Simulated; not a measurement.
Input:

Input:
```yaml
crystal:
  lattice:
    - [6.3512270502, 0.0, 0.0]
    - [0.0, 3.8583860402, 0.0]
    - [0.0, 0.0, 7.0194479321]
  atoms:
    - { symbol: Hf, position: [0.0042319996, 0.25, 0.6939749428] }
    - { symbol: Hf, position: [0.9957680004, 0.75, 0.3060250572] }
    - { symbol: Hf, position: [0.4957680004, 0.75, 0.1939749428] }
    - { symbol: Hf, position: [0.5042319996, 0.25, 0.8060250572] }
    - { symbol: Co, position: [0.1507670509, 0.25, 0.06496316] }
    - { symbol: Co, position: [0.8492329491, 0.75, 0.93503684] }
    - { symbol: Co, position: [0.3492329491, 0.75, 0.56496316] }
    - { symbol: Co, position: [0.6507670509, 0.25, 0.43503684] }
    - { symbol: Si, position: [0.2833916961, 0.25, 0.3923624698] }
    - { symbol: Si, position: [0.7166083039, 0.75, 0.6076375302] }
    - { symbol: Si, position: [0.2166083039, 0.75, 0.8923624698] }
    - { symbol: Si, position: [0.7833916961, 0.25, 0.1076375302] }
kpoints:
  mp_grid: { grid: [7, 11, 6] }
  band_path:
    path:
      - [[0.0, 0.0, 0.0], [0.5, 0.0, 0.0], [0.5, 0.5, 0.0], [0.0, 0.5, 0.0], [0.0, 0.0, 0.0], [0.0, 0.0, 0.5], [0.5, 0.0, 0.5], [0.5, 0.5, 0.5], [0.0, 0.5, 0.5], [0.0, 0.0, 0.5]]  # Γ-X-S-Y-Γ-Z-U-R-T-Z
      - [[0.5, 0.0, 0.0], [0.5, 0.0, 0.5]]  # X-U
      - [[0.0, 0.5, 0.0], [0.0, 0.5, 0.5]]  # Y-T
      - [[0.5, 0.5, 0.0], [0.5, 0.5, 0.5]]  # S-R
    npoints: 9
hamiltonian:
  xc: r2scan
  pseudopotentials: { kind: paw }
magnetization: { spin_polarized: true }
scf:
  n_extra_bands: 26
  convergence: { dr2_threshold: 0.0000000001 }
  occupations: { method: gaussian, width: 0.05 }
checkpoint: { write: metal.run }
output:
  forces: true
  stress: true
  eigenvalues: true
  cutoff_correction: 700 eV
  dos:
    e_range: [-15.0, 12.0]
    de: 0.05
    nscf_kmesh: { grid: [10, 16, 9] }
    projected: { site_lists: { cell: [Co, Hf, Si] } }
```

Output (shortened):

```
Pseudopotential: Hf, paw, valence charge 26
Pseudopotential: Co, paw, valence charge 17
Pseudopotential: Si, paw, valence charge 4
Functional definition: r2SCAN
Crystal: 12 atoms, lattice volume = 172.015 Å³
Basis set: ecut = 500 eV, 4365 PW (Γ), exchange–correlation on 192×120×216 points (64 copies of the dense FFT grid, shifted against one another)
Bands: 120, of which v1, the nominal top of the filled ones, is band 94 counted from 1 (93 counted from 0)
Symmetry: 8 space group operations
Space group: Pnma (ITA 62), of the structure as read, at distance tolerance 5.6e-5 Å
k-points: 96 of 462
SCF iter   1: F=—  HF=-86017.138944 eV  |F-HF|=—  |Δ(HF+E_count)|=         —  Δρ=8.88e-2 (↑8.88e-2 ↓8.62e-2)  dr2=3.42e1  dr2_τ=1.42e-1  dr2_m=6.22e-2  M=2.545 μB ∫|m|=3.382 μB  β_m=1.00  ethr=3.10e-3  ⟨swp⟩=6.0  Hψ=81649  notcnv=0  defer=61
Mixer restart at iter 1: flushing history
preconditioner: auto → Kerker (q_TF=auto, 2.769 Å⁻¹)
spin=Collinear: Kerker preconditioning applied to the charge; magnetization (m = ρ↑ − ρ↓) channel mixes plain (no charge-response kernel on spin).
SCF iter   2: F=—  HF=-86013.126612 eV  |F-HF|=—  |Δ(HF+E_count)|=    4.01e0  Δρ=2.06e-2 (↑1.51e-2 ↓2.06e-2)  dr2=1.25e0  dr2_τ=1.86e-1  dr2_m=9.54e-2  M=2.870 μB ∫|m|=3.866 μB  β_m=1.00  ethr=3.10e-3  ⟨swp⟩=3.0  Hψ=46865  notcnv=0  defer=3781  κ⁻¹=1.0e0(r=1)
SCF iter   3: F=—  HF=-86017.487774 eV  |F-HF|=—  |Δ(HF+E_count)|=    4.36e0  Δρ=1.45e-2 (↑1.45e-2 ↓1.40e-2)  dr2=1.07e0  dr2_τ=7.05e-3  dr2_m=5.41e-3  M=3.031 μB ∫|m|=4.072 μB  β_m=1.00  ethr=6.64e-4  ⟨swp⟩=2.4  Hψ=32033  notcnv=0  defer=3794  κ⁻¹=1.4e-2(r=2)…
SCF iter   4: F=—  HF=-86020.352333 eV  |F-HF|=—  |Δ(HF+E_count)|=    2.86e0  Δρ=1.30e-2 (↑1.30e-2 ↓1.23e-2)  dr2=1.14e0  dr2_τ=3.24e-3  dr2_m=3.00e-3  M=3.099 μB ∫|m|=4.150 μB  β_m=1.00  ethr=5.68e-4  ⟨swp⟩=2.6  Hψ=29395  notcnv=0  defer=3794  κ⁻¹=1.1e-3(r=3)…
SCF iter   5: F=—  HF=-86023.165906 eV  |F-HF|=—  |Δ(HF+E_count)|=    2.81e0  Δρ=1.01e-2 (↑1.01e-2 ↓9.15e-3)  dr2=1.01e0  dr2_τ=1.32e-3  dr2_m=1.93e-3  M=3.155 μB ∫|m|=4.219 μB  β_m=1.00  ethr=5.68e-4  ⟨swp⟩=3.0  Hψ=30420  notcnv=0  defer=3796  κ⁻¹=6.6e-5(r=4)…
SCF iter   6: F=—  HF=-86024.189298 eV  |F-HF|=—  |Δ(HF+E_count)|=    1.02e0  Δρ=1.23e-2 (↑1.08e-2 ↓1.23e-2)  dr2=5.80e-1  dr2_τ=2.94e-3  dr2_m=2.13e-3  M=3.085 μB ∫|m|=4.139 μB  β_m=1.00  ethr=5.39e-4  ⟨swp⟩=3.0  Hψ=47035  notcnv=0  defer=3694  κ⁻¹=3.1e-6(r=5)
SCF iter   7: F=—  HF=-86024.308384 eV  |F-HF|=—  |Δ(HF+E_count)|=         —  Δρ=7.02e-3 (↑5.90e-3 ↓7.02e-3)  dr2=2.00e-1  dr2_τ=7.38e-4  dr2_m=8.21e-4  M=3.206 μB ∫|m|=4.354 μB  β_m=1.00  ethr=3.09e-4  ⟨swp⟩=2.0  Hψ=24352  notcnv=0  defer=3694
Mixer restart at iter 7: flushing history
SCF iter   8: F=—  HF=-86024.362510 eV  |F-HF|=—  |Δ(HF+E_count)|=   5.41e-2  Δρ=5.87e-3 (↑4.49e-3 ↓5.87e-3)  dr2=1.55e-1  dr2_τ=1.72e-3  dr2_m=7.83e-4  M=3.225 μB ∫|m|=4.389 μB  β_m=1.00  ethr=1.06e-4  ⟨swp⟩=2.0  Hψ=24279  notcnv=0  defer=3694  κ⁻¹=1.0e0(r=1)…
SCF iter  26: F=-86024.385064 eV  HF=-86024.385064 eV  |F-HF|=1.46e-11  |Δ(HF+E_count)|=  1.46e-11  Δρ=6.70e-8 (↑4.80e-8 ↓6.70e-8)  dr2=1.60e-11  dr2_τ=1.32e-13  dr2_m=5.37e-13  M=3.274 μB ∫|m|=4.481 μB  ethr=1.00e-12  ⟨swp⟩=9.1  Hψ=105639  notcnv=0
SCF 1 converged in 26 iterations: F = -86024.385064 eV  dr2 = 1.60e-11
Stability not checked (another_mixer)
NSCF: frozen V_eff on 112 k-points
NSCF: frozen V_eff on 270 k-points
SCF converged after 26 iterations
Magnetization: 3.2737 μB (95.6369 up, 92.3631 down)
Absolute magnetization: 4.4998 μB (∫|ρ↑−ρ↓|, with the PAW one-centre terms)
Spin contamination: 0.2794 ħ² per cell (⟨S²⟩ above its minimum at these occupations)
Per-site moments (μB) at R_I (Å): [(0.02011925317844687, 1.12410116651065), (0.020119253178447077, 1.1241011665106497), (0.02011925317844738, 1.1241011665106497), (0.020119253178447025, 1.12410116651065), (0.8050486569019772, 0.9554105162313735), …
Free energy (F): -86024.385064 eV
Harris-Foulkes:  -86024.385064 eV  (|F-HF|=1.46e-11)
Internal energy: -86024.379229 eV  (E = F + TS)
E sigma→0 (E₀):  -86024.382147 eV
Entropy (-TS):   -0.005834 eV (-0.486 meV/atom)
Estimated correction to a cutoff of 700 eV: -0.010468 eV
Fermi energy:    18.417157 eV
--- Per-component energies (eV) ---
  E_band       = -931.647282
  E_kinetic    = 3701.610837
  E_local      = -34583.341308  (includes V_loc(G=0)·N_el)
  E_nonlocal   = -3073.131725
  E_hartree    = 15783.291380
  E_xc         = -1983.065490
  E_vxc        = -2312.225187  (∫ρ·V_xc dr)
  E_paw        = -35982.283257  (= ΣΔE_a)
  E_vpaw       = 3643.031170  (= ΣTr[D̂ρ^β])
  E_aug_tail   = 0.000160  (compensation charges beyond the density's cutoff)
  E_vtau       = 125.826438  (kinetic-family band-sum trace: ∫τ·v_τ [+ j·A + Jᵃ·Aᵃ] dr)
  E_ewald      = -29887.259356
  E_core_change = -0.200469  (= ΣΔE_core)
  E_smearing   = -0.005834  (= −TS)
  E_closure    =  0.000000  (closes the sum)
  Σ components = -86024.385064   (vs F -86024.385064, Δ=0.00e0)
  [band-id]    e_kinetic+e_local+e_nonlocal+2·e_hartree+e_vxc+e_vpaw+e_augmentation_tail+e_vtau = -931.646855   (vs E_band -931.647282, Δ=4.27e-4)
--- Forces (eV/Å), atoms counted from 1 ---
  atom   1  Hf    -0.00016768     0.00000000    -0.00022215
  atom   2  Hf     0.00016768     0.00000000     0.00022215
  atom   3  Hf     0.00016768     0.00000000    -0.00022215
  atom   4  Hf    -0.00016768     0.00000000     0.00022215
  atom   5  Co     0.00065673     0.00000000     0.00042622
  atom   6  Co    -0.00065673     0.00000000    -0.00042622
  atom   7  Co    -0.00065673     0.00000000     0.00042622
  atom   8  Co     0.00065673     0.00000000    -0.00042622
  atom   9  Si    -0.00053717     0.00000000    -0.00074818
  atom  10  Si     0.00053717     0.00000000     0.00074818
  atom  11  Si     0.00053717     0.00000000    -0.00074818
  atom  12  Si    -0.00053717     0.00000000     0.00074818
  max |Σ_I F_I| component: 8.24e-18 eV/Å
--- Stress (GPa, compression-positive) ---
       -0.005630       0.000000       0.000000
        0.000000       0.002120       0.000000
        0.000000       0.000000      -0.005458
  P = ⅓ Tr σ = -0.0030 GPa (-0.030 kbar)
--- Band table (eV; the first three rows and the last of 192) ---
  k-point 0 ↑: bands = ["-80.5836", "-80.5836", "-80.5810", "-80.5810", "-45.0708", "-45.0604", "-45.0565", "-45.0450", "-42.5445", "-42.5439", "-42.5323", "-42.5320", "-42.3877", "-42.3876", "-42.3717", "-42.3717", "-42.3208", "-42.3205", "-42.3163", …
  k-point 1 ↑: bands = ["-80.5836", "-80.5836", "-80.5810", "-80.5810", "-45.0704", "-45.0624", "-45.0544", "-45.0454", "-42.5445", "-42.5439", "-42.5323", "-42.5320", "-42.3877", "-42.3876", "-42.3717", "-42.3717", "-42.3208", "-42.3206", "-42.3163", …
  k-point 2 ↑: bands = ["-80.5836", "-80.5836", "-80.5810", "-80.5810", "-45.0694", "-45.0653", "-45.0514", "-45.0467", "-42.5444", "-42.5440", "-42.5322", "-42.5321", "-42.3876", "-42.3876", "-42.3717", "-42.3717", "-42.3208", "-42.3206", "-42.3162", …
  k-point 95 ↓: bands = ["-79.3048", "-79.3048", "-79.3044", "-79.3044", "-45.0453", "-45.0453", "-45.0417", "-45.0417", "-41.2225", "-41.2225", "-41.2223", "-41.2223", "-41.1512", "-41.1512", "-41.1489", "-41.1489", "-41.0965", "-41.0965", "-41.0940", …
```

Cost: about 30 core-minutes (a rough figure) on shared cores.

The first step of the workflow began from a Materials Project structure, measured or hypothetical; the Crystallography Open Database copy checked does not list it. Whether it is the stable phase at ambient conditions was not checked. Symmetry was held in the r²SCAN relaxation; whether a distortion lowers the energy is not shown. The run started spin-polarised, from site moments left out of the input above. Final magnetic state: ferromagnetic, chosen from 4 collinear starts compared on coarse meshes (ties went to the first, and starts can fall back to one state), not a proven ground state. Other orbital occupations within this spin state were not tried. For itinerant 3d metals, meta-GGAs of the SCAN family and hybrids are commonly reported to give too large moments. Scalar-relativistic: spin–orbit coupling is off unless named, which matters more the heavier the elements.

Potentials: the later of the program's two PAW sets.

The program is a plane-wave DFT code.
